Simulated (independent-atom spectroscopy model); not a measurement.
CsLiH₄N₂: photoelectron survey

Material: CsLiH₄N₂, density 2.748 g/cm³ (from a DFT-relaxed cell). Peak areas are calculated for a homogeneous solid (computed cross sections, dipole angular factors, TPP-2M paths, tabulated binding energies of the elements, no chemical shifts). The TPP-2M gap parameter is set to 0, which shortens the paths if the solid is an insulator. Listed are full shells bound by more than 14 eV, with kinetic energy above 150 eV and area above 1 % of the strongest (a doublet is listed only if both partners pass the cuts on binding and kinetic energy, and then whole if its stronger partner passes 1 %); Auger lines and the 2s levels of N, O and F are left out, and shallow levels are bands in real solids.

Conditions: photon energy 1253.6 eV, 60° between source and analyser.

```
binding energy (eV)  assignment  relative intensity
               22.7       Cs 5s                 1.4
               77.5    Cs 4d5/2                23.8
               79.8    Cs 4d3/2                16.5
              161.3    Cs 4p3/2                16.9
              172.4    Cs 4p1/2                 8.1
              232.3       Cs 4s                 6.8
              401.6        N 1s                23.8
              726.6    Cs 3d5/2               100.0
              740.5    Cs 3d3/2                67.3
             1003.0    Cs 3p3/2                24.5
             1071.0    Cs 3p1/2                 9.0
```

Problem. How do the shares of the listed intensity compare with the atomic fractions?

Solution. Cs: 92.0 % of the intensity, 12.5 % of the atoms; N: 8.0 % of the intensity, 25.0 % of the atoms. Subshell cross sections and mean free paths differ from peak to peak. No peak is listed for Li, H (not excited, outside the range or under the cut).
